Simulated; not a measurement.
CoO:
```
CoO
1.0
    3.20232     0.00000     0.00000
   -1.60116     2.77329     0.00000
    0.00000     0.00000     5.23213
Co O
2 2
Cartesian
  0.00000   0.00000   0.01732
  0.00000   1.84886   2.63337
  0.00000   0.00000   1.94474
  0.00000   1.84886   4.56079
```
The run started spin-polarised and ended antiferromagnetic, with the moments of the two Co atoms opposed.

Relaxed with r²SCAN. Special points in fractions of this cell's reciprocal vectors: Γ (0.000, 0.000, 0.000); M (0.500, 0.000, 0.000); K (0.333, 0.333, 0.000); A (0.000, 0.000, 0.500); L (0.500, 0.000, 0.500); H (0.333, 0.333, 0.500).

Task: List the band energies nearest the valence-band maximum at these points for DFT-r²SCAN with PAW potentials.

Result: In eV from the valence-band maximum; about four levels below and three above (degenerate sets whole), none deeper than 8.9 eV; points with the same levels are listed once.

```csv
k,below,above
Γ ↑,-1.14 -1.14 -0.16 -0.16,0.69 2.69 3.32 3.32
M ↑,-1.84 -1.57 -0.40 -0.03,1.22 1.91 2.60
K ↑,-1.66 -1.59 -0.37 0.00,1.09 1.77 2.33
A ↑,-1.15 -1.15 -0.11 -0.11,2.06 3.10 3.22 3.22
L ↑,-1.53 -1.47 -0.39 -0.37,1.32 2.17 2.53
H ↑,-1.63 -1.52 -0.40 -0.40,1.00 2.13 2.39
```

Space group P6_3mc (wurtzite). The first step of the workflow began from a Materials Project structure, measured or hypothetical; the Crystallography Open Database copy checked does not list it. It is not the phase usual at ambient conditions (space group No. 225). The cell was relaxed with r²SCAN under the symmetry of its start, as lowered by the spin order; whether a distortion lowers the energy is not shown. Spin order of the final state: antiferromagnetic, chosen from 3 collinear starts compared on coarse meshes (ties went to the first, and starts can fall back to one state), not a proven ground state. Other orbital occupations within this spin state were not tried. No Hubbard U is applied. Point labels and valley counts follow the cell and symmetry of the run, lower than the named group.

Potentials: the later of the program's two PAW sets.
